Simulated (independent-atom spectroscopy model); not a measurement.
Simulated: angle-resolved photoelectron peak ratio of a uniform film on a substrate, with effective attenuation lengths from TPP-2M inelastic mean free paths (nominal band gaps) corrected for elastic scattering by the single-scattering albedo, Dirac-Hartree-Slater cross sections, magic-angle geometry in the dipole approximation. Angles are from the surface normal. Film AlAs (3.53 g/cm³) on SiO₂ (2.2 g/cm³), photon energy 1486.7 eV, peaks As 3p3/2 (film) and O 1s (substrate).

Attenuation lengths: 2.62 nm for the film peak in the film, 1.96 nm for the substrate peak in the film and 2.59 nm in the substrate.

Q: The model is R = R∞·[1 − exp(−d/(L_f cos θ))]/exp(−d/(L_s cos θ)), with L_f and L_s the lengths of the film and substrate peaks in the film, and R∞ = 0.4407 the ratio of the two bulk signals. How thick is the film?

```
emission angle (°)  film/substrate ratio
                 0                  5.72
                10                  5.99
                20                  6.93
                30                  9.04
                40                  14.0
                45                  19.0
                50                  28.3
                55                  47.8
```

A: d = 5.3 nm. At normal emission 1 − exp(−d/L_f) = 0.867 and exp(−d/L_s) = 0.0669, which gives R ≈ 5.72.
